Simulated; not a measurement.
Question: Each is relaxed and computed with PBEsol (plane waves, PAW). Which alone has a direct gap?
A) MgSnO3, cubic perovskite
B) ZnSnN2, R-3m (Zn on 3a, Sn on 3b, N on 6c)
C) Zn2SnO4, spinel
D) KCr3O8, C2/m (Pearson symbol mS24)

Answer: C, Zn2SnO4, spinel. Zn2SnO4: gap 0.44 eV (direct); ZnSnN2: gap 0.68 eV (indirect); MgSnO3: gap 0.97 eV (indirect); KCr3O8: gap 0.29 eV (indirect). Spin orders computed, not proven ground states: KCr3O8, C2/m (Pearson symbol mS24) ferromagnetic. Constructed cells (a structure type filled with these elements, in neither database checked): MgSnO3, cubic perovskite. Typed or built starts, not in the databases checked: ZnSnN2, R-3m (Zn on 3a, Sn on 3b, N on 6c). Standing as an ambient phase not checked: Zn2SnO4, spinel; KCr3O8, C2/m (Pearson symbol mS24). Unstable at this level: ZnSnN2, R-3m (Zn on 3a, Sn on 3b, N on 6c); MgSnO3, cubic perovskite. All cells were relaxed under the symmetry of their starts (and spin orders); stability against distortions was not tested throughout. No Hubbard U is applied. Spin–orbit coupling is left out wherever it is not named.

Potentials: the earlier of the program's two PAW sets. The files were generated under PBE; for other functionals the program regenerates the frozen cores, and for LDA and PBEsol the local potential too.
